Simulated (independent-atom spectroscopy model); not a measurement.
## KRb₂ScF₆: calculated X-ray and electron spectroscopy data

Density 3.354 g/cm³ (from a cell in the Crystallography Open Database); formula mass 369 g/mol; mass fractions K 10.6 %, Rb 46.3 %, Sc 12.2 %, F 30.9 %.

**Photon attenuation.** Computed as the mass-weighted sum of elemental attenuation coefficients from the Elam tables.

```csv
hν (keV),μ/ρ (cm²/g),half-value layer (mm),photo (%),coherent (%),incoherent (%)
1.62,1273,0.00162,99.7,0.3,0.0
5,325.4,0.00635,99.3,0.7,0.0
11.7,32.19,0.0642,96.6,3.1,0.3
17.48,43.96,0.0470,98.4,1.4,0.3
50,2.572,0.804,90.0,4.8,5.2
122.1,0.3136,6.59,52.5,8.2,39.3
140.5,0.2476,8.35,43.6,8.1,48.3
200,0.1571,13.2,24.0,6.5,69.5
300,0.1121,18.4,10.3,4.2,85.5
418,0.09183,22.5,5.0,2.7,92.3
```

**X-ray fluorescence.** Calculated with the Sherman equation for a thick sample under monochromatic light: primary fluorescence only, ideal detector. Only a fixed set of main lines is modelled (Kα, Kβ; from Sc Lℓ, Lη, Lα, Lβ1-4,6,15, Lγ1-3; from Gd Mα and Mβ, which are rough), and Siegbahn partners within 80 eV are merged at their weighted mean. Lines under 1 keV or 0.3 % are left out.

Conditions: 8.048 keV photons, incidence 30°, take-off 60° from the surface.

| energy (keV) | assignment | relative intensity | depth (μm) |
| --- | --- | --- | --- |
| 1.694 | Rb Lα1,2 | 7.8 | 2.0 |
| 1.752 | Rb Lβ1 | 4.0 | 2.2 |
| 1.823 | Rb Lβ3,4 | 0.54 | 1.2 |
| 3.313 | K Kα1,2 | 39.9 | 3.3 |
| 3.590 | K Kβ1,3 | 5.4 | 3.9 |
| 4.089 | Sc Kα1,2 | 100.0 | 4.3 |
| 4.460 | Sc Kβ1,3 | 15.1 | 5.1 |

The depth is the 1/e sampling depth of each line in this geometry.

**Photoelectron survey.** Peak areas are calculated for a homogeneous solid (computed cross sections, dipole angular factors, TPP-2M paths, tabulated binding energies of the elements, no chemical shifts). The TPP-2M gap parameter is set to 0, which shortens the paths if the solid is an insulator. Listed are full shells bound by more than 14 eV, with kinetic energy above 150 eV and area above 1 % of the strongest (a doublet is listed only if both partners pass the cuts on binding and kinetic energy, and then whole if its stronger partner passes 1 %); Auger lines and the 2s levels of N, O and F are left out, and shallow levels are bands in real solids.

Conditions: photon energy 1486.7 eV, 54.7° between source and analyser.

Peaks as binding energy (eV) (assignment, relative intensity): 15.3 (Rb 4p3/2, 4.9), 16.3 (Rb 4p1/2, 2.6), 18.3 (K 3p, 2.2), 28.3 (Sc 3p, 3.9), 30.5 (Rb 4s, 3.0), 34.8 (K 3s, 1.7), 51.1 (Sc 3s, 2.4), 112.0 (Rb 3d5/2, 28.4), 113.0 (Rb 3d3/2, 19.5), 239.1 (Rb 3p3/2, 42.6), 248.7 (Rb 3p1/2, 21.9), 294.6 (K 2p3/2, 13.3), 297.3 (K 2p1/2, 6.8), 326.7 (Rb 3s, 18.0), 378.6 (K 2s, 11.2), 398.7 (Sc 2p3/2, 19.6), 403.6 (Sc 2p1/2, 10.1), 498.0 (Sc 2s, 13.0), 685.4 (F 1s, 100.0).

**X-ray optical constants.** Calculated from Henke scattering factors for independent atoms, n = 1 − δ + iβ; rough below about 100 eV and near edges. The attenuation length counts photoabsorption alone, and no critical angle is given where β exceeds 0.3 δ.

```tsv
hν (eV)	δ	β	attenuation length (μm)	critical angle (°)
91.84	3.043e-02	1.429e-02	0.0752	–
166	9.144e-03	5.469e-03	0.109	–
524.9	1.733e-03	7.189e-04	0.261	–
845	7.670e-04	2.561e-04	0.456	–
1486.7	2.577e-04	3.618e-05	1.83	1.30
1740	1.759e-04	2.038e-05	2.78	1.07
2260	1.170e-04	2.427e-05	1.80	0.876
2293.2	1.141e-04	2.308e-05	1.86	0.866
2984.3	6.992e-05	9.078e-06	3.64	0.678
9251.7	7.398e-06	2.140e-07	49.8	0.220
```

The total electron density is 0.920 per Å³.
